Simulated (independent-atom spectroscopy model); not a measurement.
## X-ray reflectivity of Ir / MgO

Model calculation of the specular X-ray reflectivity by Parratt recursion with Névot-Croce roughness and Henke factors; no beam divergence or background; θ is the grazing angle of incidence, not 2θ. Photon energy 8047.8 eV; layers from the top.

```csv
layer,density (g/cm³),thickness (nm),roughness of its top (nm)
Ir,19.45,26.2,0.61
MgO,3.58,substrate,0.86
```

```
θ (°)  log₁₀ R
 0.09    -0.01
 0.13    -0.02
 0.17    -0.03
 0.21    -0.03
 0.25    -0.04
 0.29    -0.05
 0.33    -0.06
 0.37    -0.08
 0.41    -0.09
 0.45    -0.12
 0.49    -0.16
 0.53    -0.24
 0.57    -0.52
 0.61    -0.75
 0.65    -1.21
 0.69    -1.13
 0.73    -1.50
 0.77    -1.71
 0.81    -1.55
 0.85    -1.96
 0.89    -2.20
 0.93    -1.93
 0.97    -2.16
 1.01    -2.69
 1.05    -2.39
 1.09    -2.36
 1.13    -2.79
 1.17    -2.99
 1.21    -2.70
 1.25    -2.81
 1.29    -3.28
 1.33    -3.26
 1.37    -3.06
 1.41    -3.24
 1.45    -3.67
 1.49    -3.56
 1.53    -3.43
 1.57    -3.63
 1.61    -4.00
 1.65    -3.90
 1.69    -3.81
 1.73    -4.00
 1.77    -4.32
 1.81    -4.25
 1.85    -4.18
 1.89    -4.36
 1.93    -4.63
 1.97    -4.60
 2.01    -4.56
 2.05    -4.72
 2.09    -4.96
 2.13    -4.96
 2.17    -4.94
 2.21    -5.08
 2.25    -5.29
 2.29    -5.33
 2.33    -5.32
 2.37    -5.44
 2.41    -5.63
 2.45    -5.70
```

The reflectivity stays below one half from 0.57° on. Away from its ends the grid shows 11 minima deeper than 0.02 in log₁₀ R, and log₁₀ R is -5.7 at 2.45°.
